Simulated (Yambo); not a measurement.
Quantum ESPRESSO input (PBEsol, PseudoDojo standard norm-conserving files, scalar-relativistic) whose wavefunctions are converted with p2y:

```
&CONTROL
  calculation = 'nscf'
  pseudo_dir = './pseudo'
  outdir = './out'
/
&SYSTEM
  ibrav = 0
  nat = 3
  ntyp = 2
  ecutwfc = 102.0
  ecutrho = 408.0
  occupations = 'fixed'
  force_symmorphic = .true.
  nbnd = 150
  assume_isolated = '2D'
/
&ELECTRONS
  conv_thr = 3.0000000000000004e-09
  diago_full_acc = .true.
  diago_thr_init = 1e-08
/
ATOMIC_SPECIES
Br 79.9040 Br.upf
Cd 112.4140 Cd.upf
CELL_PARAMETERS angstrom
  3.970121706961   0.000000000000   0.000000000000
 -1.985060853481   3.438226254345   0.000000000000
  0.000000000000   0.000000000000  16.100000000000
ATOMIC_POSITIONS crystal
Br   0.666666667000   0.333333333000   0.096378610800
Br   0.333333333667   0.666666666333  -0.096378610800
Cd   0.000000000333   0.000000000000  -0.000000000000
K_POINTS automatic
3 3 1 0 0 0
```

Yambo's initialisation report on symmetry, reciprocal space, the k grid and the gaps on this mesh:

```
  [02.02] Symmetries
  ==================

  Inversion symmetry    : yes
  Spatial inversion     : yes
  Inversion index       :   7
  K-space Time-reversal : no
  Magnetic symmetries   : no
  Group table correct   : yes
  Symmetries units      :  [cc]

  [02.03] Reciprocal space
  ========================

  nG shells         :   8935
  nG charge         :  206319
  nG WFs            :  30041
  nC WFs            :  25854
  G-vecs. in first 80 shells:  [ Number ]
     1    3    5    7    9   15   27   29   41
    53   55   67   79   81   93   95  101  113
   125  137  149  151  163  175  181  193  205
   217  229  231  243  255  267  279  291  293
    305   317   329   341   353   355   367   379   391
    415   439   463   475   487   499   501   525   549
    561   573   597   609   611   617   629   641   665
    677   689   701   713   737   749   761   763   775
    787   811   823   835   847   871   873   885
  ...
  Shell energy in first 80 shells:  [ mHa ]
     0.0000   21.3246   85.2983  191.9211  341.1931  467.5877  488.9123  533.1142  552.8860
    659.509      767.684      808.781      1000.70      1044.90      1235.27      1364.77      1402.76      1424.09
    1488.06      1512.49      1594.68      1727.29      1743.96      1832.36      1870.35      1891.68      1935.88
    1955.65      2062.27      2132.46      2170.45      2194.88      2211.54      2403.47      2447.67      2580.27
    2600.04      2638.04      2767.54      2915.25      3047.86      3070.74      3130.05      3235.12      3273.11
    3294.44      3358.41      3465.04      3535.22      3538.33      3597.64      3603.85      3614.31      3806.23
    3983.04      4002.81      4040.80      4071.44      4179.62      4208.29      4229.61      4293.59      4318.02
    4400.21      4450.62      4473.50      4549.48      4637.89      4647.20      4741.40      4798.03      4941.09
    4975.97      5000.40      5006.62      5253.19      5265.62      5405.57      5459.09      5474.20
  ...

  [02.04] K-grid lattice
  ======================

  Compatible Grid is   : 2D
  Base K vectors       :  K_min[ 1 ]  K_min[ 2 ]  K_min[ 3 ]
  K_min[ 1 ] :  0.33333      0.99171E-13   0.0000     [rlu]
  K_min[ 2 ] : -0.333333  0.333333  0.000000 [rlu]
  Grid dimensions      :  3  3
  K lattice UC volume  :  0.018584 [a.u.]

  IBZ K-points                                      :  3
  BZ  K-points                                      :   9

  K/Q-points units:
  rlu = crystal or reduced units; cc = cartesian coordinates; iku = interal k-units

  K [1]          [rlu]:  0.000000  0.000000  0.000000
         WF components:  25669
  K [2]          [rlu]:  0.000000  0.333333  0.000000
         WF components:  25807
  K [3]          [rlu]:  0.333333  0.333333  0.000000
         WF components:  25854

  [02.05] Energies & Occupations
  ==============================

  [X] === General ===
  [X] Electronic Temperature                        :  0.000000  0.000000 [eV K]
  [X] Bosonic    Temperature                        :  0.000000  0.000000 [eV K]
  [X] Finite Temperature mode                       : no
  [X] El. density                                   :  0.15471E+24 [cm-3]
  [X] Fermi Level                                   : -7.186199 [eV]

  [X] === Gaps and Widths ===
  [X] Conduction Band Min                           :  3.333158 [eV]
  [X] Valence Band Max                              :  0.000000 [eV]
  [X] Filled Bands                                  :  17
  [X] Empty Bands                                   :   18  150
  [X] Direct Gap                                    :  3.333158 [eV]
  [X] Direct Gap localized at k                     :  1
  [X] Indirect Gap                                  :  3.333158 [eV]
  [X] Indirect Gap between kpts                     :  1  1
  [X] Last valence band width                       :  0.438904 [eV]
  [X] 1st conduction band width                     :  1.146821 [eV]
```
The gaps are PBEsol values on this mesh alone; only operations without fractional translations are kept.

Spin-orbit coupling is not included.

Geometry relaxed with PBEsol.
